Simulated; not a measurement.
KNbO$_{3}$:
```cif
data_KNbO3
_chemical_formula_sum 'Nb1 K1 O3'
_space_group_name_H-M_alt 'P4mm'
_space_group_IT_number 99
_space_group_name_Hall 'P 4 -2'
_cell_length_a 3.96948
_cell_length_b 3.96948
_cell_length_c 4.06650
_cell_angle_alpha 90.000
_cell_angle_beta 90.000
_cell_angle_gamma 90.000
loop_
_atom_site_label
_atom_site_type_symbol
_atom_site_symmetry_multiplicity
_atom_site_Wyckoff_symbol
_atom_site_fract_x
_atom_site_fract_y
_atom_site_fract_z
_atom_site_occupancy
Nb1 Nb 1 b 0.50000 0.50000 0.44848 1
K1 K 1 a 0.00000 0.00000 0.93363 1
O1 O 1 b 0.50000 0.50000 0.90582 1
O2 O 2 c 0.00000 0.50000 0.40903 1
```

Relaxed with PBEsol. 

### Question
HSE06 on this cell (PAW) gives a gap of 2.91 eV. What does PBEsol give?

### Answer
1.57 eV.

Cost on shared cores: the PBEsol run (SCF on a 7×7×7 mesh, then bands and DOS) very roughly 40 core-seconds, the HSE06 run (SCF on 4×4×4, then a few points) about 80 core-seconds (a rough figure); the tasks are unlike.

This is a known high-temperature phase of the composition, computed here at zero pressure and temperature. Symmetry was held in the PBEsol relaxation; whether a distortion lowers the energy is not shown. No spin polarisation was allowed. Scalar-relativistic: spin–orbit coupling is off unless named, which matters more the heavier the elements.

Potentials: the later of the program's two PAW sets.

The program is a plane-wave DFT code.
